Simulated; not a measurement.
Relaxed HfS₂ (CdI2 type):

```yaml
crystal:
  lattice:
    - [7.26065, 0.00000, 0.00000]
    - [-1.81516, 3.14395, 0.00000]
    - [0.00000, 0.00000, 5.87901]
  atoms:
    - { symbol: Hf, position: [0.00000, 0.00000, 0.00000] }
    - { symbol: Hf, position: [0.50000, 0.00000, 0.00000] }
    - { symbol: S, position: [0.16667, 0.66667, 0.24460] }
    - { symbol: S, position: [0.66667, 0.66667, 0.24460] }
    - { symbol: S, position: [0.33333, 0.33333, 0.75540] }
    - { symbol: S, position: [0.83333, 0.33333, 0.75540] }
```

All values below come from r2SCAN+rVV10 (plane waves to 500 eV, PAW, scalar-relativistic). k mesh 4×8×5 (Γ-centred), Fermi-Dirac smearing 0.05 eV. HfS2 is run without spin polarisation. HfS2 was relaxed with its symmetry unable to fall. Spin-orbit coupling is left out, though Hf is heavy.

One atom of the cell was then moved (with its periodic images), all else fixed, and the forces (eV/Å) came out as:

```tsv
atom	Fx	Fy	Fz
Hf1	-0.309	-0.179	0.773
Hf2	0.311	0.179	1.723
S3	0.145	0.084	-0.454
S4	-0.129	-0.075	-0.728
S5	-0.272	-0.157	-0.818
S6	0.255	0.147	-0.496
```

Which atom was moved, and by which vector (Å)?

Hf2, by (0.00, 0.00, -0.15), 0.15 Å in all.

(A displaced cell: forces are minus the slopes of the energy, force constants its curvatures, and phonons follow from these.)
